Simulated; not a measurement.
How far is this Ru₂S₃ from the hull?

Level of theory: DFT PBE, scalar-relativistic, plane waves, PAW. All cells share a 420 eV cutoff and Γ-centred k meshes spaced about 0.3 Å⁻¹ or finer (0.25 for metals, 2π included). No spin polarisation.

Formation energies are uncorrected and refer to the elements' standard structures at the same level.

Temperature and zero-point effects are left out. The reference form of S is held partly by dispersion forces, which this level lacks.

The competitors are the elements and 1 reference phase of this chemical system (from databases or known types: RuS2), relaxed at the same level; other known phases may be missing.

The candidate was reached from: random cell.

```cif
data_structure
_symmetry_space_group_name_H-M 'P-6m2'
_symmetry_Int_Tables_number 187
_cell_length_a 3.5639
_cell_length_b 3.5639
_cell_length_c 7.4373
_cell_angle_alpha 90.000
_cell_angle_beta 90.000
_cell_angle_gamma 120.000
_cell_volume 81.81
loop_
_atom_site_label
_atom_site_type_symbol
_atom_site_symmetry_multiplicity
_atom_site_Wyckoff_symbol
_atom_site_fract_x
_atom_site_fract_y
_atom_site_fract_z
_atom_site_occupancy
Ru1 Ru 2 g 0.00000 0.00000 0.29791 1
S1 S 2 i 0.66667 0.33333 0.16605 1
S2 S 1 d 0.33333 0.66667 0.50000 1
```

Question: Where does it stand against these competitors?

Answer: Not stable. Its formation energy is -0.251 eV/atom. The lowest competing mixture at this composition is this:

```
phase     space group             source  share of atoms  ΔE_f (eV/atom)
   Ru               -            element          0.1000           0.000
 RuS2  Pa-3 (No. 205)  Materials Project          0.9000          -0.564
```

The mixture lies at -0.508 eV/atom, and the candidate lies 0.26 eV/atom above it. The candidate matches no cell in the subsets of the Crystallography Open Database and the Materials Project at hand. The margin is far too high for a likely synthesis.
